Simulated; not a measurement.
Data:

hypothetical CeO$_{2}$ (CdI2 type)

```
CELL_PARAMETERS angstrom
      3.59394     0.00000     0.00000
     -1.79697     3.11244     0.00000
      0.00000     0.00000     4.41041
ATOMIC_POSITIONS crystal
  Ce 0.00000 0.00000 0.00000
  O  0.33333 0.66667 0.20466
  O  0.66667 0.33333 0.79534
```

Equation-of-state scan: isotropic scaling of the cell above, V₀ being its volume. The atoms relax within the cell's symmetry.

Level of theory: r2SCAN+rVV10 (plane waves to 500 eV, PAW, scalar-relativistic). k mesh 11×11×8 (Γ-centred), Fermi-Dirac smearing 0.05 eV. E stands for the smeared free energy. Compression counts positive. With the shape held, the modulus is that of even scaling; a crystal free to change shape is softer. CeO2 is run without spin polarisation. CeO2 was placed on the CdI2 prototype; in this space group it isn't among the measured cells at hand, so it is a hypothetical phase, unless it forms under other conditions; the measured ambient cells at hand have space group No. 225. CeO2 was relaxed with its symmetry unable to fall. Cerium is formally Ce⁴⁺ here, with an empty 4f shell. ΔE is measured from the relaxed starting cell.

The scan covers V/V₀ from 0.940 to 1.060 in 11 points.

**Question.** What is ΔE at V/V₀ = 0.940?

**Answer.** 19.7 meV/atom.

**Question.** What is ΔE at V/V₀ = 1.060?

**Answer.** 16.3 meV/atom.

**Question.** What pressure does the cell carry at V/V₀ = 0.940?

**Answer.** 6.71 GPa.

(Under strain, the slope of the energy per volume gives the stress and its curvature an elastic modulus.)
